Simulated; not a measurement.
A starting guess for TaNO:

```yaml
crystal:
  lattice:
    - [-1.89250, 1.89250, 4.75700]
    - [1.89250, -1.89250, 4.75700]
    - [1.89250, 1.89250, -4.75700]
  atoms:
    - { symbol: Ta, position: [0.62500, 0.87500, 0.75000] }
    - { symbol: Ta, position: [0.37500, 0.12500, 0.25000] }
    - { symbol: N, position: [0.41690, 0.66690, 0.75000] }
    - { symbol: O, position: [0.16690, 0.91690, 0.25000] }
    - { symbol: N, position: [0.58310, 0.33310, 0.25000] }
    - { symbol: O, position: [0.83310, 0.08310, 0.75000] }
```

### Question
What pressure and largest force component does the unnamed program at the PBEsol level (PAW) find here?

### Answer
40.7 GPa and 2.72 eV/Å.

### Question
Cell and atoms are relaxed under the start's symmetry. What changes?

### Answer
The volume grows by 12.9 % and the energy changes by -239 meV/atom; space group Imma. Structure at the end of this first relaxation, on a 9×9×9 k-mesh:
```yaml
crystal:
  lattice:
    - [-2.02520, 1.90376, 4.98748]
    - [2.02520, -1.90376, 4.98748]
    - [2.02520, 1.90376, -4.98748]
  atoms:
    - { symbol: Ta, position: [0.61042, 0.86042, 0.75000] }
    - { symbol: Ta, position: [0.38958, 0.13958, 0.25000] }
    - { symbol: N, position: [0.41307, 0.66307, 0.75000] }
    - { symbol: O, position: [0.16811, 0.91811, 0.25000] }
    - { symbol: N, position: [0.58693, 0.33693, 0.25000] }
    - { symbol: O, position: [0.83189, 0.08189, 0.75000] }
```

The start of the workflow was typed in or built on a structure type; neither database checked (COD, Materials Project) lists it. COD files the formula under space group No. 12, 14, 191. Whether it is the stable phase at ambient conditions was not checked. The cell was relaxed with PBEsol under the symmetry of its start; whether a distortion lowers the energy is not shown. No spin polarisation was allowed. Spin–orbit coupling is left out wherever it is not named.

Potentials: the earlier of the program's two PAW sets. The files were generated under PBE; for other functionals the program regenerates the frozen cores, and for LDA and PBEsol the local potential too.
